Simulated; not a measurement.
Input:

Sn:
```yaml
crystal:
  lattice:
    - [-1.86663, 1.86663, 1.86663]
    - [1.86663, -1.86663, 1.86663]
    - [1.86663, 1.86663, -1.86663]
  atoms:
    - { symbol: Sn, position: [0.00000, 0.00000, 0.00000] }
```

This is the PBEsol-relaxed structure.

Q: All from PBEsol (plane waves, PAW), unless another level is named. Predict the bulk modulus (Birch–Murnaghan fit).

A: 55.0 GPa.

Q: And the elastic constants (relaxed ions, GPa)?

A: C11 = 48.2, C12 = 61.3, C44 = 24.3.

Space group Im-3m (bcc (W type)). The first step of the workflow began from a Materials Project structure, measured or hypothetical; the Crystallography Open Database copy checked does not list it. It is not the phase usual at ambient conditions (space group No. 141). The PBEsol relaxation kept the symmetry of its start. At this level the phase is mechanically unstable. As this level gives no gap, shear constants depend on the k-mesh and smearing (Fermi–Dirac, 0.1 eV here). Scalar-relativistic: spin–orbit coupling is off unless named, which matters more the heavier the elements.

Potentials: the earlier of the program's two PAW sets. The files were generated under PBE; for other functionals the program regenerates the frozen cores, and for LDA and PBEsol the local potential too.
